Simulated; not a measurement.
The relaxed structure here is a generated cell of InAs: the first start was made by a random draw of sites in a space group, and the end was not matched to a known phase here, so it may be hypothetical. Known forms of InAs include space group No. 216.

A relaxed structure of InAs. Space group I-43m (No. 217). Computed with r2SCAN (plane waves to 500 eV, PAW, scalar-relativistic).

```cif
data_As8In8
_chemical_formula_sum 'As8 In8'
_space_group_name_H-M_alt 'I-43m'
_space_group_IT_number 217
_space_group_name_Hall 'I -4 2 3'
_cell_length_a 7.16454
_cell_length_b 7.16454
_cell_length_c 7.16454
_cell_angle_alpha 90.000
_cell_angle_beta 90.000
_cell_angle_gamma 90.000
loop_
_atom_site_label
_atom_site_type_symbol
_atom_site_symmetry_multiplicity
_atom_site_Wyckoff_symbol
_atom_site_fract_x
_atom_site_fract_y
_atom_site_fract_z
_atom_site_occupancy
As1 As 8 c 0.21239 0.21239 0.21239 1
In1 In 6 b 0.00000 0.00000 0.50000 1
In2 In 2 a 0.00000 0.00000 0.00000 1
```
(The calculation used a cell of 8 atoms; values per cell refer to that cell.)

* **Volume per atom**: 22.99 Å³
* **Density**: 6.85 g/cm³
* **Band gap**: no gap (metallic)
* **Density of states at the Fermi level**: about 0.50 states/eV/atom (0.05 eV Fermi–Dirac broadening, 9×9×9 k-mesh)
* **Shortest distances**: As–In 2.64 Å; In–In 3.58 Å
* **k-mesh**: 9×9×9

Band energies at high-symmetry points (eV from the Fermi level; labels of this space group; no spin-orbit coupling), from −5 eV up to 4.4 eV:

```
point                                                                                             energies
-----  ---------------------------------------------------------------------------------------------------
Γ             -4.73 -4.38 -4.38 -4.38 -4.26 -4.26 -4.26 -3.96 -3.96 -1.93 -0.48 -0.48 -0.48 1.49 1.49 3.49
H         -2.05 -2.05 -2.05 -1.33 -1.22 -1.22 -1.22 0.68 0.68 0.68 2.05 2.05 2.05 3.36 3.36 3.36 3.59 3.59
N      -4.84 -3.34 -3.01 -2.50 -1.44 -1.05 -0.99 -0.76 -0.26 -0.22 1.07 1.75 2.16 3.16 3.37 3.65 4.09 4.35
P                 -4.86 -2.46 -2.46 -2.09 -2.09 -2.09 -1.98 -1.98 -1.98 1.44 1.44 1.44 2.80 4.28 4.28 4.28
```

No spin polarisation in the result.

The run could not lose the symmetry of its start: the end is stationary, and may be a saddle point rather than a minimum.
